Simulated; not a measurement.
TiPbO$_{3}$ (cubic perovskite, Pm-3m), a = 3.9350 Å, b = 3.9350 Å, c = 3.9350 Å, α = 90.00°, β = 90.00°, γ = 90.00°.

Relaxed with r²SCAN.

**Question.** Give the optical modes at the zone centre with their infrared and Raman activity from DFPT, the unnamed program at the r²SCAN level (PAW).

**Answer.** Transverse frequencies, without the LO–TO term; a row sums one degenerate level.

| ω (cm⁻¹) | degeneracy | IR ((D/Å)²/amu) | Raman (Å⁴/amu) | activity | symmetry |
|---|---|---|---|---|---|
| 172i | 3 | 245.02 | 0 | IR | T1u |
| 102 | 3 | 10.53 | 0 | IR | T1u |
| 243 | 3 | 0.00 | 0 | silent | T2u |
| 485 | 3 | 25.45 | 0 | IR | T1u |

**Question.** How high does the top mode go among those that the LO–TO term moves?

**Answer.** 672 cm⁻¹ for q along x.

This is a known high-temperature phase of the composition, computed here at zero pressure and temperature. The r²SCAN relaxation kept the symmetry of its start. At this level the phase is dynamically unstable (imaginary phonons). The run is not spin-polarised. Spin–orbit coupling is left out wherever it is not named.

Potentials: the later of the program's two PAW sets.
